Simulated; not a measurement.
Here is the system:

KF:
```cif
data_FK
_chemical_formula_sum 'K1 F1'
_space_group_name_H-M_alt 'Pm-3m'
_space_group_IT_number 221
_space_group_name_Hall '-P 4 2 3'
_cell_length_a 3.17648
_cell_length_b 3.17648
_cell_length_c 3.17648
_cell_angle_alpha 90.000
_cell_angle_beta 90.000
_cell_angle_gamma 90.000
loop_
_atom_site_label
_atom_site_type_symbol
_atom_site_symmetry_multiplicity
_atom_site_Wyckoff_symbol
_atom_site_fract_x
_atom_site_fract_y
_atom_site_fract_z
_atom_site_occupancy
K1 K 1 a 0.00000 0.00000 0.00000 1
F1 F 1 b 0.50000 0.50000 0.50000 1
```

This is the PBEsol-relaxed structure.

All from the unnamed program at the PBEsol level (PAW), unless another level is named. Predict the electronic dielectric constant ε∞ (DFPT).

2.22.

And the Born charges (a third of the trace)?

K +1.18, F -1.18 e.

The first step of the workflow began from a Materials Project structure, measured or hypothetical; the Crystallography Open Database copy checked does not list it. It is not the phase usual at ambient conditions (space group No. 225). The PBEsol relaxation kept the symmetry of its start; its stability against distortions is not shown here.

Potentials: the later of the program's two PAW sets.
